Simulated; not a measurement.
Pa2N (antiCdI2 structure)

Level of theory: DFT, PBEsol, scalar-relativistic, collinear spin; plane waves to 420 eV with PAW datasets, 12×12×6 k-mesh, Gaussian smearing of 0.05 eV. The datasets are the program's generated set soft_2.

```
Pa N
1.0
     3.30603    0.00000    0.00000
    -1.65302    2.86311    0.00000
     0.00000    0.00000    5.95627
Pa N
2 1
Direct
  0.33333 0.66667 0.24244
  0.66667 0.33333 0.75756
  0.00000 0.00000 0.00000
```

This is a trial structure made by placing the elements on a prototype's sites, so it needn't be the stable form.

Magnetic state: non-magnetic, site spin moments none.

Path: Γ–M–K–Γ–A–L–H–A | L–M | H–K, with Γ = (0.000, 0.000, 0.000), M = (0.500, 0.000, 0.000), K = (0.333, 0.333, 0.000), A = (0.000, 0.000, 0.500), L = (0.500, 0.000, 0.500), H = (0.333, 0.333, 0.500) in reciprocal vectors of the calculation's cell.

Levels between -5 and 3 eV from the Fermi level at the path's named points (both spins alike):
```tsv
point	below E_F (eV)	above E_F (eV)
Γ	-4.75 -4.75 -2.54 -1.46 -0.60 -0.10	0.49 0.77 0.77 1.08 1.08 1.21 1.21 1.91 2.33 2.33 2.38 2.38 2.48 2.51
M	-4.38 -4.17 -2.99 -0.58 -0.21	0.14 0.64 0.72 0.83 1.12 1.40 1.48 1.54 1.69 1.93 2.05 2.27 2.41 2.51
K	-4.36 -4.36 -3.98 -0.80 -0.22 -0.22	0.24 0.24 0.24 0.82 0.82 1.27 1.30 1.30 1.77 1.91 1.91 2.01 2.01 2.26
A	-4.78 -4.78 -2.03 -1.04 -0.71 -0.23	0.72 0.72 1.25 1.25 1.27 1.27 1.29 1.42 1.96 1.96 2.01 2.01 2.49 2.50
L	-4.23 -2.31 -1.24 -0.79	0.44 0.72 0.79 0.89 1.34 1.40 1.43 1.71 1.89 1.91 1.93 2.22 2.64 2.92
H	-4.39 -0.39 -0.29 -0.29	0.25 0.56 0.56 1.05 1.06 1.06 1.41 1.41 1.81 1.99 1.99 2.67 2.67 2.70
```

**Question.** By these bands, is it a metal or an insulator, and if it has a gap, where are the band edges on this path?

**Answer.** A metal: bands cross the Fermi level.

The calculation's cell holds 31 valence electrons, an odd number. Without magnetic order each band takes two, so one stays part-filled and the crystal must be a metal. (Only strong correlation, outside this picture, could make a Mott insulator of it.)

It took about 80 core-seconds on a shared host.

No spin–orbit coupling, a notable omission for heavy elements. The run wasn't fully tested for a lower electronic state. The starting moments died out; a magnetic state reached from other starts isn't excluded.
